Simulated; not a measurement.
A run. Input:

Input:
```yaml
crystal:
  lattice:
    - [2.5007715301, 0.0, 0.0]
    - [-1.250385765, 2.1657316741, 0.0]
    - [0.0, 0.0, 30.0]
  periodic: [true, true, false]
  atoms:
    - { symbol: Cu, position: [0.3333333333, 0.6666666667, 0.465312354] }
    - { symbol: Cu, position: [0.6666666667, 0.3333333333, 0.534687646] }
kpoints:
  mp_grid: { grid: [30, 30, 1] }
hamiltonian:
  xc: r2scan
  dispersion: d4
  pseudopotentials: { kind: paw }
scf:
  occupations: { method: gaussian, width: 0.1 }
relax:
  f_tol: 0.005
  max_steps: 150
output:
  eigenvalues: true
  stress: true
  write_potential: true
  volumetric_format: []
```

Output (shortened):

```
WARN output.stress: scf.convergence.dr2_threshold = 2.5e-8 eV (the default of a walk held to its f_tol) is looser than the 2e-10 eV advised for a printed …
Pseudopotential: Cu, paw, valence charge 19
Functional definition: r2SCAN
Crystal: 2 atoms, lattice volume = 162.480 Å³
Basis set: ecut = 500 eV, 4159 PW (Γ), exchange–correlation on 80×80×900 points (64 copies of the dense FFT grid, shifted against one another)
Bands: 23, of which v1, the nominal top of the filled ones, is band 19 counted from 1 (18 counted from 0)
Symmetry: 12 space group operations
Space group: P-3m1 (ITA 164), of the structure as read, at distance tolerance 5.5e-5 Å
k-points: 91 of 900
SCF iter   1: F=—  HF=-13261.656174 eV  |F-HF|=—  |Δ(HF+E_count)|=         —  Δρ=1.82e-2  dr2=3.15e-1  dr2_τ=2.45e-3  ethr=1.77e-3  ⟨swp⟩=11.9  Hψ=14668  notcnv=0
preconditioner: auto → LDOS
SCF iter   2: F=—  HF=-13262.147244 eV  |F-HF|=—  |Δ(HF+E_count)|=   4.91e-1  Δρ=5.28e-2  dr2=2.58e0  dr2_τ=1.12e-2  ethr=8.30e-4  ⟨swp⟩=3.8  Hψ=6353  notcnv=0  defer=22  recentre
SCF iter   3: F=—  HF=-13261.621150 eV  |F-HF|=—  |Δ(HF+E_count)|=   5.26e-1  Δρ=6.01e-3  dr2=3.90e-2  dr2_τ=2.97e-4  ethr=8.30e-4  ⟨swp⟩=3.6  Hψ=6020  notcnv=0  defer=24
SCF iter   4: F=—  HF=-13261.614058 eV  |F-HF|=—  |Δ(HF+E_count)|=   7.09e-3  Δρ=1.14e-3  dr2=1.49e-3  dr2_τ=1.24e-5  ethr=1.03e-4  ⟨swp⟩=2.3  Hψ=4078  notcnv=0  defer=24
SCF iter   5: F=—  HF=-13261.614003 eV  |F-HF|=—  |Δ(HF+E_count)|=   5.57e-5  Δρ=1.37e-4  dr2=1.88e-4  dr2_τ=2.15e-6  ethr=3.93e-6  ⟨swp⟩=3.6  Hψ=4975  notcnv=0  defer=24
SCF iter   6: F=—  HF=-13261.614011 eV  |F-HF|=—  |Δ(HF+E_count)|=   7.96e-6  Δρ=1.50e-4  dr2=1.99e-5  dr2_τ=1.58e-7  ethr=4.96e-7  ⟨swp⟩=2.8  Hψ=3634  notcnv=0  defer=24
SCF iter   7: F=—  HF=-13261.614017 eV  |F-HF|=—  |Δ(HF+E_count)|=   5.86e-6  Δρ=2.86e-5  dr2=1.43e-6  dr2_τ=1.05e-8  ethr=5.22e-8  ⟨swp⟩=3.2  Hψ=4289  notcnv=0  defer=24
SCF iter   8: F=-13261.614017 eV  HF=-13261.614017 eV  |F-HF|=5.48e-8  |Δ(HF+E_count)|=   4.59e-7  Δρ=1.10e-5  dr2=1.09e-7  dr2_τ=1.11e-9  ethr=1.64e-9  ⟨swp⟩=22.4  Hψ=23970  notcnv=0
SCF 1 converged in 8 iterations: F = -13261.614017 eV  dr2 = 1.09e-7
relax step   1: F+E_penalty+E_count = -13261.61401703 eV  Δ(F+E_penalty+E_count) = +0.000e0 eV  max|allowed force component| = 1.678e-1 eV/Å  Δτ_max = 0.0000 Å  (8 SCF iters, dr2 threshold 6.25e-7 eV, accepted)
Crystal: 2 atoms, lattice volume = 162.480 Å³
iter 1 solved again at ethr=3.04e-6 eV; its pass at ethr=3.10e-3 eV (dr2=1.15e-3 eV) is discarded
SCF iter   1: F=—  HF=-13261.609375 eV  |F-HF|=—  |Δ(HF+E_count)|=         —  Δρ=7.68e-4  dr2=1.19e-3  dr2_τ=8.53e-3  ethr=3.04e-6  ⟨swp⟩=3.0  Hψ=8307  notcnv=0  defer=23
preconditioner: auto → LDOS
SCF iter   2: F=—  HF=-13261.617151 eV  |F-HF|=—  |Δ(HF+E_count)|=   7.78e-3  Δρ=9.11e-4  dr2=3.89e-3  dr2_τ=2.32e-5  ethr=3.04e-6  ⟨swp⟩=2.9  Hψ=4678  notcnv=0  defer=23  recentre
SCF iter   3: F=—  HF=-13261.616232 eV  |F-HF|=—  |Δ(HF+E_count)|=   9.19e-4  Δρ=2.84e-4  dr2=1.82e-4  dr2_τ=1.93e-6  ethr=3.04e-6  ⟨swp⟩=2.9  Hψ=4247  notcnv=0  defer=23
SCF iter   4: F=—  HF=-13261.616224 eV  |F-HF|=—  |Δ(HF+E_count)|=   8.57e-6  Δρ=2.28e-4  dr2=5.25e-5  dr2_τ=3.81e-7  ethr=4.78e-7  ⟨swp⟩=2.5  Hψ=3597  notcnv=0  defer=23
SCF iter   5: F=—  HF=-13261.616215 eV  |F-HF|=—  |Δ(HF+E_count)|=   8.94e-6  Δρ=3.58e-5  dr2=4.06e-6  dr2_τ=5.78e-8  ethr=1.38e-7  ⟨swp⟩=3.0  Hψ=4010  notcnv=0  defer=23
SCF iter   6: F=-13261.616215 eV  HF=-13261.616215 eV  |F-HF|=1.45e-7  |Δ(HF+E_count)|=   1.32e-7  Δρ=1.18e-5  dr2=2.67e-7  dr2_τ=2.40e-9  ethr=4.63e-9  ⟨swp⟩=22.1  Hψ=25003  notcnv=0
SCF 2 converged in 6 iterations: F = -13261.616215 eV  dr2 = 2.67e-7
  Residual-converged pass: ⟨swp⟩=1.0  Hψ=2461  notcnv=0  max |occ|·‖R‖ = 7.1e-9 eV (tolerance 1.0e-8 eV)  dr2=2.67e-7  dr2_τ=2.40e-9  dr2_onsite=5.38e-8  max |Δocc| = 4.1e-10
relax step   2: F+E_penalty+E_count = -13261.61621463 eV  Δ(F+E_penalty+E_count) = -2.198e-3 eV  max|allowed force component| = 1.137e-1 eV/Å  Δτ_max = 0.0078 Å  (6 SCF iters, dr2 threshold 1.76e-6 eV, accepted)
Crystal: 2 atoms, lattice volume = 162.480 Å³
SCF iter   1: F=—  HF=-13261.589904 eV  |F-HF|=—  |Δ(HF+E_count)|=         —  Δρ=1.51e-3  dr2=4.16e-3  dr2_τ=3.56e-2  ethr=1.30e-4  ⟨swp⟩=3.9  Hψ=5807  notcnv=0  defer=25
preconditioner: auto → LDOS
SCF iter   2: F=—  HF=-13261.621827 eV  |F-HF|=—  |Δ(HF+E_count)|=   3.19e-2  Δρ=1.76e-3  dr2=1.56e-2  dr2_τ=9.21e-5  ethr=1.09e-5  ⟨swp⟩=3.1  Hψ=5896  notcnv=0  defer=20
SCF iter   3: F=—  HF=-13261.618048 eV  |F-HF|=—  |Δ(HF+E_count)|=   3.78e-3  Δρ=7.10e-4  dr2=8.30e-4  dr2_τ=1.96e-6  ethr=1.09e-5  ⟨swp⟩=2.9  Hψ=4159  notcnv=0  defer=20
SCF iter   4: F=—  HF=-13261.618028 eV  |F-HF|=—  |Δ(HF+E_count)|=   1.98e-5  Δρ=7.81e-4  dr2=6.00e-4  dr2_τ=2.92e-6  ethr=2.19e-6  ⟨swp⟩=3.1  Hψ=4351  notcnv=0  defer=20
SCF iter   5: F=—  HF=-13261.617867 eV  |F-HF|=—  |Δ(HF+E_count)|=   1.61e-4  Δρ=1.14e-4  dr2=3.75e-5  dr2_τ=1.73e-7  ethr=1.58e-6  ⟨swp⟩=2.6  Hψ=3402  notcnv=0  defer=20
SCF iter   6: F=-13261.617863 eV  HF=-13261.617863 eV  |F-HF|=8.59e-9  |Δ(HF+E_count)|=   4.14e-6  Δρ=9.55e-6  dr2=2.17e-7  dr2_τ=1.40e-8  ethr=2.13e-9  ⟨swp⟩=21.2  Hψ=27768  notcnv=0
SCF 3 converged in 6 iterations: F = -13261.617863 eV  dr2 = 2.17e-7
relax step   3: F+E_penalty+E_count = -13261.61786328 eV  Δ(F+E_penalty+E_count) = -1.649e-3 eV  max|allowed force component| = 1.370e-2 eV/Å  Δτ_max = 0.0159 Å  (6 SCF iters, dr2 threshold 8.08e-7 eV, accepted)
Crystal: 2 atoms, lattice volume = 162.480 Å³
SCF iter   1: F=—  HF=-13261.617622 eV  |F-HF|=—  |Δ(HF+E_count)|=         —  Δρ=1.54e-4  dr2=4.09e-5  dr2_τ=3.43e-4  ethr=1.06e-6  ⟨swp⟩=2.7  Hψ=4928  notcnv=0  defer=16
preconditioner: auto → LDOS
SCF iter   2: F=—  HF=-13261.617935 eV  |F-HF|=—  |Δ(HF+E_count)|=   3.14e-4  Δρ=1.97e-4  dr2=1.50e-4  dr2_τ=9.22e-7  ethr=1.08e-7  ⟨swp⟩=3.2  Hψ=5523  notcnv=0  defer=17  recentre
SCF iter   3: F=—  HF=-13261.617899 eV  |F-HF|=—  |Δ(HF+E_count)|=   3.69e-5  Δρ=6.29e-5  dr2=1.15e-5  dr2_τ=3.16e-8  ethr=1.08e-7  ⟨swp⟩=3.0  Hψ=4031  notcnv=0  defer=17
SCF iter   4: F=—  HF=-13261.617886 eV  |F-HF|=—  |Δ(HF+E_count)|=   1.28e-5  Δρ=4.68e-5  dr2=2.92e-6  dr2_τ=1.53e-8  ethr=3.04e-8  ⟨swp⟩=2.9  Hψ=3633  notcnv=0  defer=17
SCF iter   5: F=—  HF=-13261.617885 eV  |F-HF|=—  |Δ(HF+E_count)|=   6.37e-7  Δρ=4.53e-6  dr2=2.86e-8  dr2_τ=7.73e-10  ethr=7.69e-9  ⟨swp⟩=2.9  Hψ=3849  notcnv=0  defer=17
SCF iter   6: F=-13261.617885 eV  HF=-13261.617885 eV  |F-HF|=1.25e-9  |Δ(HF+E_count)|=   2.75e-8  Δρ=1.16e-6  dr2=2.75e-9  dr2_τ=4.73e-11  ethr=6.58e-11  ⟨swp⟩=18.7  Hψ=21733  notcnv=0
SCF 4 converged in 6 iterations: F = -13261.617885 eV  dr2 = 2.75e-9
relax step   4: F+E_penalty+E_count = -13261.61788516 eV  Δ(F+E_penalty+E_count) = -2.188e-5 eV  max|allowed force component| = 2.141e-4 eV/Å  Δτ_max = 0.0016 Å  (6 SCF iters, accepted)
Crystal: 2 atoms, lattice volume = 162.480 Å³
iter 1 solved again at ethr=7.28e-12 eV; its pass at ethr=3.10e-3 eV (dr2=2.77e-9 eV) is discarded
SCF iter   1: F=—  HF=-13261.617885 eV  |F-HF|=—  |Δ(HF+E_count)|=         —  Δρ=1.16e-6  dr2=2.75e-9  dr2_τ=4.73e-11  ethr=7.28e-12  ⟨swp⟩=1.2  Hψ=9439  notcnv=0
preconditioner: auto → LDOS
SCF iter   2: F=-13261.617885 eV  HF=-13261.617885 eV  |F-HF|=7.47e-9  |Δ(HF+E_count)|=   3.93e-9  Δρ=2.51e-6  dr2=7.66e-9  dr2_τ=7.08e-11  ethr=7.23e-12  ⟨swp⟩=14.8  Hψ=18872  notcnv=0
SCF 5 converged in 2 iterations: F = -13261.617885 eV  dr2 = 7.66e-9
WARN: The output density's exchange-correlation potential varies sharply where the density is thin …
the relaxation is at rest under the 12 symmetry operations that the run kept from its start: a minimum is not shown …
SCF converged after 2 iterations
Free energy (F): -13261.617885 eV
Harris-Foulkes:  -13261.617885 eV  (|F-HF|=7.47e-9)
Internal energy: -13261.614633 eV  (E = F + TS)
E sigma→0 (E₀):  -13261.616259 eV
Entropy (-TS):   -0.003252 eV (-1.626 meV/atom)
Fermi energy:    -4.813132 eV
--- Per-component energies (eV) ---
  E_band       = -1574.276761
  E_kinetic    = 599.314585
  E_local      = -159306.865217  (includes V_loc(G=0)·N_el)
  E_nonlocal   = 795.070299
  E_hartree    = 78778.458472
  E_xc         = -165.582500
  E_vxc        = -246.646052  (∫ρ·V_xc dr)
  E_paw        = -3360.427971  (= ΣΔE_a)
  E_vpaw       = -990.036982  (= ΣTr[D̂ρ^β])
  E_aug_tail   = 0.000311  (compensation charges beyond the density's cutoff)
  E_vtau       = 17.972863  (kinetic-family band-sum trace: ∫τ·v_τ [+ j·A + Jᵃ·Aᵃ] dr)
  E_ewald      = 69399.218693
  E_disp       = -0.199089  (pairwise vdW)
  E_core_change = -0.602216  (= ΣΔE_core)
  E_smearing   = -0.003252  (= −TS)
  E_closure    =  0.000000  (closes the sum)
  Σ components = -13261.617885   (vs F -13261.617885, Δ=0.00e0)
  [band-id]    e_kinetic+e_local+e_nonlocal+2·e_hartree+e_vxc+e_vpaw+e_augmentation_tail+e_vtau = -1574.273250   (vs E_band -1574.276761, Δ=3.51e-3)
--- Forces (eV/Å), atoms counted from 1 ---
  atom   1  Cu     0.00000000     0.00000000    -0.00019809
  atom   2  Cu     0.00000000     0.00000000     0.00019809
  max |Σ_I F_I| component: 0.00e0 eV/Å
--- 2D stress c σ (N/m, compression-positive) ---
       -2.700715       0.000000       0.000000
        0.000000      -2.700715       0.000000
        0.000000       0.000000       0.000000
  P = ½ c Tr σ = -2.7007 N/m
--- Band table (eV; the first three rows and the last of 91) ---
  k-point 0: bands = ["-120.9986", "-120.9889", "-76.8098", "-76.7946", "-76.7946", "-76.7839", "-76.7839", "-76.7370", "-13.3573", "-10.5340", "-7.8704", "-7.6862", "-7.6862", "-7.5970", "-7.5970", "-6.9247", "-6.8147", "-6.8147", "-6.4149", "-6.4149", …
  k-point 1: bands = ["-120.9985", "-120.9888", "-76.8097", "-76.7959", "-76.7949", "-76.7849", "-76.7841", "-76.7369", "-13.3188", "-10.5004", "-7.8696", "-7.6968", "-7.6723", "-7.6130", "-7.5845", "-7.0027", "-6.8194", "-6.7248", "-6.4663", "-6.4143", …
  k-point 2: bands = ["-120.9980", "-120.9885", "-76.8094", "-76.7995", "-76.7959", "-76.7878", "-76.7849", "-76.7369", "-13.2039", "-10.4007", "-7.8701", "-7.7283", "-7.6567", "-7.6313", "-7.5474", "-7.1068", "-6.8327", "-6.6335", "-6.5408", "-6.4128", …
  k-point 90: bands = ["-120.9794", "-120.9794", "-76.8760", "-76.8696", "-76.8696", "-76.8550", "-76.7547", "-76.7547", "-8.8377", "-8.5504", "-8.5504", "-7.8731", "-7.7291", "-7.7291", "-7.6836", "-6.8530", "-6.5159", "-6.5159", "-0.1171", "0.1445", …
--- Relaxed structure (4 steps of the walk, 4 accepted, 0 SCFs on fresh bases) ---
  F+E_penalty+E_count = -13261.61788516 eV   max|allowed force component| = 2.141e-4 eV/Å
  cell:  # Å, volume = 162.4800 Å³
    - [2.5007715300841338, -2.886752952767759e-11, 0.0]
    - [-1.2503857650170669, 2.1657316741281742, 0.0]
    - [0.0, 0.0, 30.0]
  atoms:
    - { symbol: Cu, position: [0.3333333333333333, 0.6666666666666666, 0.4660488731754693] }
    - { symbol: Cu, position: [0.6666666666666665, 0.33333333333333326, 0.5339511268245304] }
```

Cost: about 3 core-minutes (a rough figure) on shared cores.

This run is a variant of the relaxed cell: strain +2 % along x, +2 % along y, atoms relaxed.

The layer was typed in or built on a layer type; whether it exists free-standing was not checked. The strained cell keeps its size and symmetry.

Potentials: the later of the program's two PAW sets.

The program is a plane-wave DFT code.
